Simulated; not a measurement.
SnO2 in space group P4_2/nmc (No. 137; Sn on 2a, O on 4d) at seven volumes, PBE (plane waves, PAW), shape and atoms relaxed at each. One row is withheld.

| V (Å³/atom) | P (GPa) | gap on the k-mesh (eV) |
|---|---|---|
| 10.827 | ? | ? |
| 11.184 | 9.43 | 1.07 |
| 11.541 | 4.23 | 0.91 |
| 11.898 | 0.00 | 0.78 |
| 12.254 | -3.38 | 0.65 |
| 12.611 | -5.98 | 0.55 |
| 12.968 | -7.93 | 0.47 |

Problem. Fit the shown pressures and predict the withheld one.

Solution. P = (3/2)B₀(x^(7/2) − x^(5/2))[1 + (3/4)(B′ − 4)(x − 1)] with x = (V₀/V)^(2/3). Least squares on the six rows gives V₀ = 11.896 Å³/atom, B₀ = 124 GPa, B′ = 6.82. At V = 10.827, x = 1.0648 and P = 16.03 GPa. The run itself gave 15.82 GPa.

Problem. Do the same for the gap.

Solution. A parabola in y = ln(V/V₀) gives E_g = 0.77 + (-4.3)y + (9)y² eV; at y = -0.0942 that is 1.25 eV. The run gave 1.26 eV.

The cell is a constructed one: a structure type filled with these elements; neither database checked (COD, Materials Project) lists it. It is not the phase usual at ambient conditions (space group No. 136). Symmetry was held in the PBE relaxation; its stability against distortions is not shown here. Spin–orbit coupling is left out wherever it is not named.

Potentials: the earlier of the program's two PAW sets.
